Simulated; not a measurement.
PbS:
```
CELL_PARAMETERS angstrom
      0.00000     3.27160     3.27160
      3.27160     0.00000     3.27160
      3.27160     3.27160     0.00000
ATOMIC_POSITIONS crystal
  S  0.25000 0.25000 0.25000
  Pb 0.00000 0.00000 0.00000
```

Tensor components refer to the Cartesian frame of this cell.

Q: Give the high-frequency dielectric tensor and the Born effective charge tensors of the independent atoms from DFPT, PBEsol (plane waves, PAW).

A: 
ε∞:
```
7.43  0.00  0.00
0.00  7.43  0.00
0.00  0.00  7.43
```
Z* of atom 1 (S), rows: field, columns: displacement, in e:
```
-2.34   0.00   0.00
 0.00  -2.34   0.00
 0.00   0.00  -2.34
```
Z* of atom 2 (Pb), rows: field, columns: displacement, in e:
```
2.34  0.00  0.00
0.00  2.34  0.00
0.00  0.00  2.34
```

Born charges measure polarisation by displacement and can exceed static charges by far.

Space group F-43m (zinc blende). The start of the workflow was typed in or built on a structure type; neither database checked (COD, Materials Project) lists it. It is not the phase usual at ambient conditions (space group No. 225). The cell was relaxed with PBEsol under the symmetry of its start. At this level the phase is mechanically unstable. Scalar-relativistic: spin–orbit coupling is off unless named, which matters more the heavier the elements.

Potentials: the later of the program's two PAW sets.
